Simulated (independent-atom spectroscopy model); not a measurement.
**X-ray reflectivity of CoSi₂ / SiC**

Model calculation of the specular X-ray reflectivity by Parratt recursion with Névot-Croce roughness and Henke factors; no beam divergence or background; θ is the grazing angle of incidence, not 2θ. Photon energy 17479.3 eV; layers from the top.

```
layer  density (g/cm³)  thickness (nm)  roughness of its top (nm)
CoSi₂              4.4            3.03                       0.16
  SiC             3.21       substrate                          1
```

```csv
θ (°),log₁₀ R
0.1,-0.01
0.15,-1.05
0.2,-1.63
0.25,-2.02
0.3,-2.35
0.35,-2.64
0.4,-2.92
0.45,-3.18
0.5,-3.42
0.55,-3.63
0.6,-3.80
0.65,-3.96
0.7,-4.09
0.75,-4.21
0.8,-4.32
0.85,-4.43
0.9,-4.54
0.95,-4.64
1,-4.74
1.05,-4.84
1.1,-4.94
1.15,-5.03
1.2,-5.11
1.25,-5.20
1.3,-5.28
1.35,-5.36
1.4,-5.44
1.45,-5.51
1.5,-5.59
1.55,-5.66
1.6,-5.73
1.65,-5.80
1.7,-5.87
1.75,-5.94
1.8,-6.01
1.85,-6.08
1.9,-6.14
1.95,-6.21
2,-6.28
2.05,-6.34
```

The reflectivity stays below one half from 0.15° on. Away from its ends the grid shows no minima deeper than 0.02 in log₁₀ R, and log₁₀ R is -6.3 at 2.05°.
